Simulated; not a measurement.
Polymorphs of MgO, each relaxed with r²SCAN (plane waves, PAW):

A: R-3m, a = b = 2.9629 Å, c = 59.2849 Å, α = β = 90.00°, γ = 120.00°

B: P4_2/mnm, a = b = 5.502 Å, c = 3.268 Å, α = β = γ = 90.00°

C: P3m1, a = 3.2581 Å, b = 3.2581 Å, c = 15.4968 Å, α = 90.00°, β = 90.00°, γ = 120.00°

D: rock salt (Fm-3m), a = 4.2074 Å, b = 4.2074 Å, c = 4.2074 Å, α = 90.00°, β = 90.00°, γ = 90.00°

E: wurtzite (P6_3mc), a = b = 3.2903 Å, c = 5.0378 Å, α = β = 90.00°, γ = 120.00°

F: CsCl type (Pm-3m), a = b = c = 2.625 Å, α = β = γ = 90.00°

Question: Order them by energy per atom at 0 K (lowest first) at the level r²SCAN.

Answer: D (+0 meV/atom), A (+66 meV/atom), E (+113 meV/atom), C (+128 meV/atom), B (+139 meV/atom), F (+809 meV/atom)

Question: Give each one's gap.

Answer: A 4.98 eV; B 4.15 eV; C 4.28 eV; D 5.68 eV; E 4.22 eV; F 3.49 eV.

Typed or built starts, not in the databases checked: B. Not the usual ambient phase: A; B; C; E; F. Unstable at this level: F. All cells were relaxed under the symmetry of their starts (and spin orders); stability against distortions was not tested throughout.

Energies hold the estimated change up to a 700 eV cutoff; steps of a few meV lie near the error of the meshes.

Potentials: the earlier of the program's two PAW sets. The files were generated under PBE; for other functionals the program regenerates the frozen cores, and for LDA and PBEsol the local potential too.
